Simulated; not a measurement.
TiO$_{2}$:
```cif
data_O8Ti4
_chemical_formula_sum 'Ti4 O8'
_space_group_name_H-M_alt 'P21/c'
_space_group_IT_number 14
_space_group_name_Hall '-P 2ybc'
_cell_length_a 4.80445
_cell_length_b 4.86676
_cell_length_c 5.04127
_cell_angle_alpha 90.000
_cell_angle_beta 99.882
_cell_angle_gamma 90.000
loop_
_atom_site_label
_atom_site_type_symbol
_atom_site_symmetry_multiplicity
_atom_site_Wyckoff_symbol
_atom_site_fract_x
_atom_site_fract_y
_atom_site_fract_z
_atom_site_occupancy
Ti1 Ti 4 e 0.27700 0.05452 0.21460 1
O1 O 4 e 0.55365 0.25796 0.03672 1
O2 O 4 e 0.06348 0.32225 0.35236 1
```

Relaxed with r²SCAN.

Question: Decompose the optical modes at the zone centre into irreducible representations, and say which are infrared and Raman allowed.

Answer: Point group 2/m: Γ_opt = 9Ag + 8Au + 9Bg + 7Bu. Infrared: Au, Bu. Raman: Ag, Bg.

Question: Assign frequencies (DFPT, DFT-r²SCAN with PAW potentials; without the LO–TO term).

Answer: Ag 132, Bg 184, Ag 219, Bu 220, Au 225, Ag 239, Au 288, Bu 293, Ag 298, Au 299, Bg 310, Ag 334, Bu 343, Bg 368, Au 385, Bu 392, Bg 398, Au 425, Bg 440, Ag 480, Bu 497, Ag 502, Au 519, Bg 527, Bu 528, Bg 586, Ag 587, Au 597, Bg 645, Au 661, Ag 679, Bu 742, Bg 795 cm⁻¹.

Subscripts of B labels follow the axes of the standard setting.

Space group P2_1/c. The workflow started from a Materials Project entry (that database holds measured and hypothetical structures alike); the Crystallography Open Database files this formula in space group No. 14, but the cells were not matched. It is not the phase usual at ambient conditions (space group No. 61, 136, 141). The r²SCAN relaxation kept the symmetry of its start; of distortions, only those at the zone centre were tested. No spin polarisation was allowed.

Potentials: the earlier of the program's two PAW sets.
